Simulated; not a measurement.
Task: SiNi2 in space group Pnma (No. 62; Si on 4c, Ni on 4c, Ni on 4c) is relaxed with r²SCAN (plane waves, PAW). What lattice parameters of the conventional cell result?

Result: a = 4.946 Å, b = 3.693 Å, c = 7.002 Å.

Task: Give the free coordinates with the occupied sites.

Result: In one choice of origin and axes:

```tsv
atom	site	symmetry	x	y	z
Si	4c	.m.	0.2106	0.7500	0.1144
Ni	4c	.m.	0.4579	0.2500	0.2947
Ni	4c	.m.	0.1701	0.7500	0.4400
```

Task: Is it a metal or does it have a gap at this level?

Result: No gap at this level.

The cell was relaxed with r²SCAN under the symmetry of its start. No spin polarisation was allowed.

Potentials: the later of the program's two PAW sets.
